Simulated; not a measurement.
AlB2Ru2:
```
AlB2Ru2
1.0
    1.46650    -6.37185     0.00000
    1.46650     6.37185     0.00000
    0.00000     0.00000     2.81293
Al Ru B
1 2 2
Direct
  0.00000   0.00000   0.00000
  0.35801   0.64199   0.50000
  0.64199   0.35801   0.50000
  0.20972   0.79028   0.00000
  0.79028   0.20972   0.00000
```

Relaxed with r²SCAN. Special points in fractions of this cell's reciprocal vectors: Γ (0.000, 0.000, 0.000); Y (-0.500, 0.500, 0.000); C0 (-0.263, 0.737, 0.000); Σ0 (0.263, 0.263, 0.000); Z (0.000, 0.000, 0.500); A0 (0.263, 0.263, 0.500); E0 (-0.263, 0.737, 0.500); T (-0.500, 0.500, 0.500); S (0.000, 0.500, 0.000); R (0.000, 0.500, 0.500).

**Question.** List the band energies nearest the Fermi level at these points for the unnamed program at the r²SCAN level (PAW).

**Answer.** In eV from the Fermi level; about four levels below and three above (degenerate sets whole), none deeper than 8.9 eV; points with the same levels are listed once.

```
k                     below           above
--  -----------------------  --------------
Γ   -1.36 -1.16 -1.05 -0.87  1.12 2.75 2.86
Y   -1.32 -1.08 -1.07 -0.85  0.60 1.42 3.40
C0  -1.72 -1.48 -1.40 -0.05  0.80 2.93 3.62
Z   -3.43 -1.95 -1.05 -0.40  1.34 1.47 2.63
A0  -3.38 -1.59 -1.38 -1.22  0.29 0.75 0.87
T   -3.69 -3.36 -2.15 -0.76  0.61 1.44 2.04
S   -1.65 -1.52 -1.35 -0.12  0.85 2.94 3.72
R   -3.35 -2.21 -1.32 -0.24  0.06 0.73 0.74
```

Space group Cmmm. The start of the workflow was typed in or built on a structure type; neither database checked (COD, Materials Project) lists it. Its standing as an ambient phase is unchecked. Symmetry was held in the r²SCAN relaxation; its stability against distortions is not shown here. The run is not spin-polarised. The volume moved by 17 % from the start of the relaxation. Scalar-relativistic: spin–orbit coupling is off unless named, which matters more the heavier the elements.

Potentials: the earlier of the program's two PAW sets. The files were generated under PBE; for other functionals the program regenerates the frozen cores, and for LDA and PBEsol the local potential too.
